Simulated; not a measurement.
## Polymorphs of MnCu2

Method: DFT PBE, scalar-relativistic, plane waves, PAW. Settings: cutoff 420 eV, Γ-centred meshes spaced at most about 0.3 Å⁻¹, and about 0.25 Å⁻¹ or finer for metals (2π included), Gaussian smearing. Spin is collinear.

The zero of energy is the elements' standard structures at the same level; no fitted shifts are applied.

Temperature and zero-point effects are left out. The comparison covers the computed candidates alone. For metals, differences of a few meV/atom aren't resolved. Another magnetic order may lie lower.

Invented guesses were relaxed alike, and ends that match in structure, energy and magnetic state were merged. ΔE counts from the first row. Coordination counts all near atoms (those within 1.25 times the shortest distance at each site; a plus sign parts nearer from farther groups). The ends were matched against large subsets of the Crystallography Open Database and the Materials Project, so a missing match doesn't prove that a structure is unreported.

```json
{"#": "1", "reached from": "Mn and Cu ordered on bcc sites", "type and space group": "P-3m1 (No. 164)", "atoms": "3", "Å³/atom": "12.7", "coordination": "Mn 8+6, Cu 8+3", "ΔE (meV/atom)": "0", "gap on mesh (eV)": "0.00", "moments": "parallel, 3.4 μB", "in databases": "no match"}
{"#": "2", "reached from": "ErHg2 type (P6/mmm)", "type and space group": "P6/mmm (No. 191)", "atoms": "3", "Å³/atom": "12.8", "coordination": "Mn 14, Cu 11", "ΔE (meV/atom)": "3", "gap on mesh (eV)": "0.00", "moments": "parallel, 3.4 μB", "in databases": "no match"}
{"#": "3", "reached from": "random cell", "type and space group": "P6/mmm (No. 191)", "atoms": "3", "Å³/atom": "13.5", "coordination": "Mn 8, Cu 8", "ΔE (meV/atom)": "330", "gap on mesh (eV)": "0.00", "moments": "parallel, 2.8 μB", "in databases": "no match"}
{"#": "4", "reached from": "NbH2 type (Fm-3m)", "type and space group": "fluorite, Fm-3m (No. 225)", "atoms": "3", "Å³/atom": "15.5", "coordination": "Mn 8, Cu 4+6", "ΔE (meV/atom)": "431", "gap on mesh (eV)": "0.00", "moments": "parallel, 3.5 μB", "in databases": "no match"}
```

The first two are tied within the noise. The first: Space group P-3m1 (No. 164), trigonal, a = 4.150 Å, c = 2.553 Å. Mn is surrounded by 2 Mn at 2.55 Å, 6 Cu at 2.59 Å and 6 Cu at 2.87 Å; Cu is surrounded by 5 Cu at 2.47–2.55 Å, 3 Mn at 2.59 Å, 3 Mn at 2.87 Å and 3 Cu at 3.09 Å. Its energy over the elements is +0.18 eV/atom. The separate elements lie lower, so it is unstable against them. An observed structure of this formula, if there is one, may be missing.

```cif
data_structure
_symmetry_space_group_name_H-M 'P-3m1'
_symmetry_Int_Tables_number 164
_cell_length_a 4.1498
_cell_length_b 4.1498
_cell_length_c 2.5531
_cell_angle_alpha 90.000
_cell_angle_beta 90.000
_cell_angle_gamma 120.000
_cell_volume 38.08
loop_
_atom_site_label
_atom_site_type_symbol
_atom_site_symmetry_multiplicity
_atom_site_Wyckoff_symbol
_atom_site_fract_x
_atom_site_fract_y
_atom_site_fract_z
_atom_site_occupancy
Mn1 Mn 1 a 0.00000 0.00000 0.00000 1
Cu1 Cu 2 d 0.66667 0.33333 0.61651 1
```

The second: Space group P6/mmm (No. 191), hexagonal, a = 4.154 Å, c = 2.577 Å. Mn is surrounded by 2 Mn at 2.58 Å and 12 Cu at 2.72 Å; around Cu lie 3 Cu at 2.40 Å, 2 Cu at 2.58 Å and 6 Mn at 2.72 Å. Counting all near atoms, the first has Mn 8+6, Cu 8+3 and the second has Mn 14, Cu 11. The first is the arrangement of the second in a distorted form. Cells relaxed within their symmetry can be saddle points.

```
CELL_PARAMETERS angstrom
4.15437 0.00000 0.00000
-2.07719 3.59779 0.00000
0.00000 0.00000 2.57669
ATOMIC_POSITIONS crystal
Mn 0.00000 0.00000 0.00000
Cu 0.33333 0.66667 0.50000
Cu 0.66667 0.33333 0.50000
```
